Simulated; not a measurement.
# RaS in the WC-type structure

The computed numbers are results of PBE, scalar-relativistic (no spin polarisation) in a plane-wave PAW code at 600 eV, 6×6×6 k-mesh, Gaussian smearing of 0.05 eV; PAW files: the program's generated set soft_2.

```
Ra S
1.0
     4.49437    0.00000    0.00000
    -2.24719    3.89224    0.00000
     0.00000    0.00000    4.08741
Ra S
1 1
Direct
  0.00000 0.00000 0.00000
  0.66667 0.33333 0.50000
```

This is a trial structure: the heavier alkaline earths' oxides and chalcogenides take the rock-salt structure.

The cell above was scaled in volume, and shape and atoms were relaxed at each volume within its symmetry. Energies are counted from the cell above.

| V (Å³/atom) | ΔE (meV/atom) | P from the stress (GPa) |
| --- | --- | --- |
| 33.785 | 13.14 | 2.25 |
| 34.321 | 6.76 | 1.58 |
| 35.036 | 1.61 | 0.74 |
| 35.751 | 0.00 | 0.00 |
| 36.466 | 1.56 | -0.69 |
| 37.181 | 5.96 | -1.28 |
| 38.253 | 17.34 | -2.09 |
| 39.326 | 33.64 | -2.76 |

Problem. Do the energies and the pressures agree? Compare −ΔE/ΔV between neighbouring points (1 meV/Å³ = 0.1602 GPa) with the mean of their pressures.

Solution. 
```csv
interval (Å³/atom),−ΔE/ΔV (GPa),mean P (GPa)
33.78 to 34.32,1.9,1.9
34.32 to 35.04,1.2,1.2
35.04 to 35.75,0.4,0.4
35.75 to 36.47,-0.3,-0.3
36.47 to 37.18,-1.0,-1.0
37.18 to 38.25,-1.7,-1.7
38.25 to 39.33,-2.4,-2.4
```
They differ by 0.01 GPa at most.

Problem. What do the two routes give for V0, B0 and B0′?

Solution. A third-order Birch–Murnaghan fit of the energies: V0 = 35.74 Å³/atom, B0 = 36 GPa, B0′ = 4.3. A polynomial of P in ln V, with B = −dP/d ln V at P = 0: V0 = 35.75 Å³/atom, B0 = 36 GPa, B0′ = 4.1.

B0·V0 = 35.5 GPa × 35.74 Å³ = 7.92 eV/atom sets the scale: near the minimum ΔE ≈ ½ B0 V0 x², with x = V/V0 − 1, and a pressure of 0.4 GPa squeezes the volume by about 1 %. At the ends of the curve: x = −5.5 % predicts 11.9 meV/atom and the run gives 13.1; x = +10.0 % predicts 39.8 meV/atom and the run gives 33.6. The curve is steeper than the parabola on the compressed side and flatter on the expanded side: the bulk modulus rises with pressure.

No spin–orbit coupling, a notable omission for heavy elements.

Wall-clock times with 2 atoms in the input, where recorded: PBE fixed-volume relaxation (7 runs), 13 to 22 s each; PBE single point, 38 s. They ran on 2 threads (processor not recorded). The times give a sense of scale, and aren't a controlled comparison. The program was a development build.
